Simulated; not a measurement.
YTaN$_{3}$:
```
CELL_PARAMETERS angstrom
      4.01437     0.00000     0.00000
      0.00000     4.01437     0.00000
      0.00000     0.00000     4.01437
ATOMIC_POSITIONS crystal
  Y  0.00000 0.00000 0.00000
  Ta 0.50000 0.50000 0.50000
  N  0.50000 0.50000 0.00000
  N  0.50000 0.00000 0.50000
  N  0.00000 0.50000 0.50000
```

Relaxed with PBEsol. Special points in fractions of this cell's reciprocal vectors: Γ (0.000, 0.000, 0.000); X (0.000, 0.500, 0.000); M (0.500, 0.500, 0.000); R (0.500, 0.500, 0.500).

Task: List the band energies nearest the Fermi level at these points for plane-wave PAW PBEsol with spin–orbit coupling.

Result: In eV from the Fermi level; about four levels below and three above (degenerate sets whole), none deeper than 8.9 eV; points with the same levels are listed once.

| k | below | above |
|---|---|---|
| Γ | -0.87 -0.87 -0.87 -0.87 -0.86 -0.86 | 0.22 0.22 0.63 0.63 0.63 0.63 |
| X | -2.51 -2.51 -0.07 -0.07 | 0.33 0.33 1.60 1.60 |
| M | -1.77 -1.77 -1.77 -1.77 -0.68 -0.68 | 0.44 0.44 3.46 3.46 |
| R | -4.78 -4.78 -4.78 -4.78 | 0.74 0.74 0.75 0.75 0.75 0.75 |

Space group Pm-3m (cubic perovskite). The start of the workflow was typed in or built on a structure type; neither database checked (COD, Materials Project) lists it. Whether it is the stable phase at ambient conditions was not checked. Symmetry was held in the PBEsol relaxation. At this level the phase is dynamically unstable (imaginary phonons). No spin polarisation was allowed. With an odd number of electrons in the cell and no spin polarisation, the count alone makes it a metal.

Potentials: the earlier of the program's two PAW sets. The files were generated under PBE; for other functionals the program regenerates the frozen cores, and for LDA and PBEsol the local potential too.
